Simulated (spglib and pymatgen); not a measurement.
# Ca(ZnAs)₂ in P-3m1

Space group P-3m1 (No. 164); a = b = 4.149 Å, c = 7.007 Å, α = β = 90.00°, γ = 120.00°

| atom | site | symmetry | x | y | z |
|---|---|---|---|---|---|
| Ca | 1a | -3m. | 0.0000 | 0.0000 | 0.0000 |
| Zn | 2d | 3m. | 0.6667 | 0.3333 | 0.3695 |
| As | 2d | 3m. | 0.3333 | 0.6667 | 0.2605 |

**Question.** List all atoms of the conventional cell.

**Answer.** 5 atoms, in fractional coordinates:

```
atom       x       y       z
----  ------  ------  ------
Ca    0.0000  0.0000  0.0000
Zn    0.3333  0.6667  0.6305
Zn    0.6667  0.3333  0.3695
As    0.3333  0.6667  0.2605
As    0.6667  0.3333  0.7395
```

The structure is the DFT-relaxed one (GGA, GGA+U or r2SCAN) of Materials Project entry mp-9571. Worked out with spglib and pymatgen to 0.01 Å.
